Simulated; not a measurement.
Te₂Pt:
```cif
data_PtTe2
_chemical_formula_sum 'Te2 Pt1'
_space_group_name_H-M_alt 'P-3m1'
_space_group_IT_number 164
_space_group_name_Hall '-P 3 2"'
_cell_length_a 4.04341
_cell_length_b 4.04341
_cell_length_c 5.31991
_cell_angle_alpha 90.000
_cell_angle_beta 90.000
_cell_angle_gamma 120.000
loop_
_atom_site_label
_atom_site_type_symbol
_atom_site_symmetry_multiplicity
_atom_site_Wyckoff_symbol
_atom_site_fract_x
_atom_site_fract_y
_atom_site_fract_z
_atom_site_occupancy
Te1 Te 2 d 0.33333 0.66667 0.25592 1
Pt1 Pt 1 a 0.00000 0.00000 0.00000 1
```

Relaxed with r²SCAN+D4.

Question: Tabulate the valence density and the electron localisation function along the shortest Te–Pt contact (2.70 Å), r²SCAN+D4 (plane waves, PAW).

Answer: 

```tsv
distance from Te (Å)	density (e/Å³)	ELF
0.27	13.33	0.01
0.41	9.25	0.04
0.54	5.33	0.14
0.68	2.52	0.30
0.81	1.15	0.43
0.95	0.75	0.51
1.08	0.61	0.59
1.22	0.52	0.62
1.35	0.49	0.54
1.49	0.52	0.38
1.62	0.65	0.27
1.76	1.00	0.27
1.89	1.92	0.36
2.03	3.59	0.49
2.16	5.87	0.59
2.30	8.34	0.65
2.43	10.37	0.67
```

The density is the valence pseudo-density with augmentation charge, so density and ELF within about 1 Å of a nucleus are not all-electron values.

The r²SCAN+D4 relaxation kept the symmetry of its start; of distortions, only those at the zone centre were tested. No spin polarisation was allowed. Scalar-relativistic: spin–orbit coupling is off unless named, which matters more the heavier the elements.

Potentials: the later of the program's two PAW sets.
